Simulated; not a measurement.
An input:

Input:
```yaml
crystal:
  lattice:
    - [2.8556394343, 0.0, 0.0]
    - [-1.4278197172, 2.4730562942, 0.0]
    - [0.0, 0.0, 2.7947166647]
  atoms:
    - { symbol: Re, position: [0.0, 0.0, 0.0] }
    - { symbol: C, position: [0.6666666667, 0.3333333333, 0.5] }
kpoints:
  mp_grid: { grid: [16, 16, 15] }
  band_path:
    path:
      - [[0.0, 0.0, 0.0], [0.5, 0.0, 0.0], [0.3333333333, 0.3333333333, 0.0], [0.0, 0.0, 0.0], [0.0, 0.0, 0.5], [0.5, 0.0, 0.5], [0.3333333333, 0.3333333333, 0.5], [0.0, 0.0, 0.5]]  # Γ-M-K-Γ-A-L-H-A
      - [[0.5, 0.0, 0.5], [0.5, 0.0, 0.0]]  # L-M
      - [[0.3333333333, 0.3333333333, 0.5], [0.3333333333, 0.3333333333, 0.0]]  # H-K
    npoints: 12
basis: { xc_grid: 2 }
hamiltonian:
  xc: pbesol
  pseudopotentials: { paw: { folder: ./paw }, kind: paw }
scf:
  n_extra_bands: 8
  convergence: { dr2_threshold: 0.0000000001 }
  occupations: { method: gaussian, width: 0.05 }
checkpoint: { write: metal.run }
output:
  forces: true
  stress: true
  eigenvalues: true
  cutoff_correction: 700 eV
  dos:
    e_range: [-15.0, 12.0]
    de: 0.05
    nscf_kmesh: { grid: [25, 25, 22] }
    projected: { site_lists: { cell: [C, Re] } }
```

**Question.** How many symmetry operations and irreducible k-points will the run report?

**Answer.** 12 operations, 240 of 3840 k-points.

**Question.** With a cutoff of 420 eV, how many plane waves at Γ?

**Answer.** 405.

It took very roughly 40 core-seconds on shared server cores.

Space group P-6m2. A made-up cell: these elements were put on the sites of a structure type; the Crystallography Open Database copy checked does not list it. Its standing as an ambient phase is unchecked. The cell was relaxed with PBEsol under the symmetry of its start; of distortions, only those at the zone centre were tested. The run is not spin-polarised. Scalar-relativistic: spin–orbit coupling is off unless named, which matters more the heavier the elements.

Potentials: the earlier of the program's two PAW sets. The files were generated under PBE; for other functionals the program regenerates the frozen cores, and for LDA and PBEsol the local potential too.

The program is a plane-wave DFT code.
